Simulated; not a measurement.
Relaxed-ion elastic tensor of SrSnO₃ (cubic perovskite, Pm-3m) in GPa (Voigt order), PBE (plane waves, PAW); density 6.10 g/cm³, 13.85 Å³ per atom.

```
 277  75.3  75.3   0.0   0.0   0.0
75.3   277  75.3   0.0   0.0   0.0
75.3  75.3   277   0.0   0.0   0.0
 0.0   0.0   0.0  80.5   0.0   0.0
 0.0   0.0   0.0   0.0  80.5   0.0
 0.0   0.0   0.0   0.0   0.0  80.5
```

### Question
Is the crystal mechanically stable?

### Answer
Yes: the smallest eigenvalue of C is 80.5 GPa.

### Question
Work out the Voigt, Reuss and Hill averages.

### Answer
K_V = 143, K_R = 143, K_H = 143; G_V = 88.6, G_R = 87.5, G_H = 88.1 GPa.

### Question
Give Young's modulus, Poisson's ratio, Pugh's ratio and the universal anisotropy index.

### Answer
E = 9KG/(3K + G) = 219 GPa; ν = 0.24; K/G = 1.62 (brittle by the Pugh limit of 1.75); A_U = 5G_V/G_R + K_V/K_R − 6 = 0.06.

### Question
Estimate the sound speeds and the Debye temperature.

### Answer
v_l = √((K + 4G/3)/ρ) = 6530 m/s, v_t = √(G/ρ) = 3800 m/s, mean 4220 m/s; Θ = (h/k)(3n/4πV)^(1/3) v_m = 523 K.

### Question
Give the Zener ratio and Young's modulus along [100], [110] and [111].

### Answer
A = 2C44/(C11 − C12) = 0.80; 1/E = S11 − 2(S11 − S12 − S44/2)Γ with Γ = 0, 1/4, 1/3 gives 245, 212, 203 GPa.

### Question
Solve the Christoffel equation for the three sound speeds along [100], [110], [111].

### Answer
Eigenvalues of C_ijkl n_j n_l equal ρv². In km/s, slowest first: [100] 3.63, 3.63, 6.74; [110] 3.63, 4.07, 6.49; [111] 3.93, 3.93, 6.40.

The first step of the workflow began from a Materials Project structure, measured or hypothetical; the Crystallography Open Database files this formula in space group No. 221, but the cells were not matched. Its standing as an ambient phase is unchecked. The cell was relaxed with PBE under the symmetry of its start. At this level the phase is dynamically unstable (imaginary phonons). Spin–orbit coupling is left out wherever it is not named.

Potentials: the later of the program's two PAW sets.
